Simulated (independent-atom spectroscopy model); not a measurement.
Simulated ion backscattering from a thin film (Rutherford cross sections with L'Ecuyer screening, mean atomic weights, no energy loss or resonances); ideal resolution, and atoms about as light as the ion give no peak. Conditions: 3 MeV ⁷Li ions, scattering angle 150°.

Q: Which composition gives this spectrum?

| energy (keV) | relative intensity |
| --- | --- |
| 163 | 0.50 |
| 1920 | 56.2 |
| 2520 | 100.0 |

In this model the signal per atom, relative to the largest, is 0.00248 for the peak at 163, 0.187 for the peak at 1920, 1.00 for the peak at 2520.

A. SmCo₃B₂
B. SmCo₁₂B₆
C. Sm₃Co₁₁B₄
D. Sm₂Co₇B₃

A: A. Assignments: 163 B, 1920 Co, 2520 Sm. Intensity over signal per atom gives B 0.50/0.00248 ≈ 200, Co 56.2/0.187 ≈ 300, Sm 100.0/1.00 ≈ 100, in the ratio 2 : 3 : 1.
